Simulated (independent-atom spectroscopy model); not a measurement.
Calculated by the mixture rule from the Elam, Ravel and Sieber tables (narrow beam). Densities come from database cells, mostly DFT-relaxed, and some compounds are hypothetical. Photon energy 59.54 keV.

Task: Order these materials by narrow-beam half-value layer (mm), smallest first.
A. DySi₂Os₂ (11.946 g/cm³)
B. ErCdCu₄ (9.592 g/cm³)
C. Ti₂Sb (6.379 g/cm³)
D. NdZnIn (7.343 g/cm³)
E. HoAl₃Ni₂ (6.488 g/cm³)
F. ErCuSn (9.037 g/cm³)

Result: F (0.0832), A (0.0950), B (0.113), D (0.129), E (0.161), C (0.254).
